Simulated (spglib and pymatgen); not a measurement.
A powder of FeS is tetragonal.

Simulated powder pattern, Cu Kα, λ = 1.54184 Å (kinematic, ideal powder, no thermal factors, no anomalous dispersion; the 18 strongest lines at most, above 1 %, up to 2θ = 90°):

| 2θ (°) | I/Imax (%) |
|---|---|
| 16.83 | 100 |
| 30.11 | 26 |
| 34.03 | 3.0 |
| 35.33 | 5.2 |
| 39.38 | 34 |
| 49.87 | 43 |
| 50.83 | 21 |
| 52.08 | 2.7 |
| 53.93 | 16 |
| 58.50 | 2.9 |
| 60.22 | 5.8 |
| 64.51 | 11 |
| 71.65 | 3.2 |
| 74.74 | 6.0 |
| 75.75 | 3.1 |
| 77.27 | 5.0 |
| 81.14 | 2.3 |
| 87.93 | 5.4 |

Q: Assign Miller indices and find the cell.

A: Centring P, a = b = 3.592 Å, c = 5.268 Å, α = β = γ = 90.00°. Lines: 16.83° (001), 30.11° (101), 34.03° (002), 35.33° (110), 39.38° (111), 49.87° (112), 50.83° (200), 52.08° (003), 53.93° (201), 58.50° (103), 60.22° (211), 64.51° (113), 71.65° (004), 74.74° (220), 75.75° (203), 77.27° (221), 81.14° (213), 87.93° (311). The structure behind the pattern has space group P4/nmm, origin choice 1 (No. 129); the lines alone need not fix it.

Structure: Materials Project mp-505531, relaxed with DFT. By spglib and pymatgen, symprec 0.01 Å.
